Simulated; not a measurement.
# Understanding AcAs (zincblende structure) from first principles

Computed with an electronic-structure code (plane waves, PAW, 600 eV cutoff): PBE, scalar-relativistic, no spin polarisation, 8×8×8 k-mesh, Gaussian smearing of 0.05 eV. The datasets are the program's generated set soft_2.

This is a trial structure made by placing the elements on a prototype's sites, so it needn't be the stable form.

The relaxed structure (symmetry read at 0.01 Å). It takes space group F-43m (No. 216, cubic). Conventional cell: a = 7.053 Å, b = 7.053 Å, c = 7.053 Å, α = 90.00°, β = 90.00°, γ = 90.00°. Ac (site symmetry -43m) has 4 As at 3.05 Å as nearest neighbours. Around As (site symmetry -43m) lie 4 Ac at 3.05 Å. (Neighbours are counted to 15 % beyond the shortest distance.)

Should it be a metal or an insulator?

Formal charges Ac³⁺, As³⁻ balance and leave closed shells on every ion, so a band insulator is expected, and the gap is 1.09 eV.

What kind of gap is it?

It is indirect: 1.09 eV, against 1.48 eV for the smallest direct gap. Within 0.6 eV of the edges the projected states are 70 % As 4p at the top of the valence band and 81 % Ac 6d at the bottom of the conduction band. The valence edge mixes anion p with metal states, so the bond is partly covalent and the gap isn't a plain transfer from As to Ac.

How ionic is it?

Bader charges against formal ones: Ac +1.72 (+3), As −1.72 (−3). The cations give up 57 % of the formal charge; Bader charges stay under formal ones because the anions' density reaches into the cations' basins, the more so the higher the formal charge and the softer the anion.

How stiff is it, in energy terms?

B0·V0 = 38.1 GPa × 43.83 Å³ = 10.43 eV/atom sets the scale: near the minimum ΔE ≈ ½ B0 V0 x², with x = V/V0 − 1, and a pressure of 0.4 GPa squeezes the volume by about 1 %. At the ends of the curve: x = −5.5 % predicts 15.6 meV/atom and the run gives 17.1; x = +10.0 % predicts 52.6 meV/atom and the run gives 44.9. Compression costs more and expansion less than the parabola says, since the crystal stiffens as it shrinks; B0′ measures that.

Which Debye temperature follows from the elastic moduli?

K = 38 GPa and G = 4.3 GPa (Hill). With a density of 5.717 g/cm³ (mean mass 151.0 u, 43.85 Å³/atom), K = 38.1 and G = 4.29 GPa from the unrounded constants, v_l = √((K + 4G/3)/ρ) = 2770 m/s and v_t = √(G/ρ) = 870 m/s. The mean [(1/v_l³ + 2/v_t³)/3]^(−1/3) is 990 m/s, and θ_D = (ħ/k_B)(6π²/V)^(1/3) v_m ≈ 83 K, with V the volume an atom.

All results together:

- Volume: 43.85 Å³/atom
- Band gap: 1.09 eV
- Smallest direct gap: 1.48 eV
- Bader charges: Ac 1.72; As -1.72 e
- f electrons (orthogonalised atomic orbitals): Ac 0.34
- Formation energy from the elements (0 K, uncorrected): -1.04 eV/atom
- Bulk modulus (Birch–Murnaghan): 38 GPa
- Pressure derivative B0′: 3.9
- Shear modulus (Hill): 4.3 GPa
- Young's modulus: 12.4 GPa
- Poisson's ratio: 0.45
- Elastically stable: yes

Semilocal functionals underestimate band gaps, commonly by a third or more. These numbers lack spin–orbit coupling.

Wall times with 2 atoms in the input, where recorded: PBE single point (8 runs), 2.6 to 24 s each; PBE elastic-constant run, 61 s. They ran on 2 threads of Arm Neoverse V1. Launch command: `dft run input.yaml --threads 2 --pin off --max-ram 3072MiB --backend cpu --events-out ev --progress --plain --runs-dir out`. This isn't a like-for-like benchmark. The hosts were shared, and the program was a development build.
